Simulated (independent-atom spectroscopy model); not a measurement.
**Ion backscattering of Li₄Ti₂Fe₃Sn₃O₁₆**

Material: Li₄Ti₂Fe₃Sn₃O₁₆, density 4.731 g/cm³ (from a DFT-relaxed cell). Simulated ion backscattering from a thin film (Rutherford cross sections with L'Ecuyer screening, mean atomic weights, no energy loss or resonances); ideal resolution, and atoms about as light as the ion give no peak.

Conditions: 1.5 MeV ⁴He ions, scattering angle 160°.

```tsv
energy (keV)	assignment	relative intensity	kinematic factor	cross section (b/sr)
116	Li	0.23	0.0773	0.0102
556	O	12.3	0.3708	0.139
1084	Ti	12.9	0.7224	1.16
1135	Fe	27.0	0.7569	1.63
1316	Sn	100.0	0.8773	6.03
```
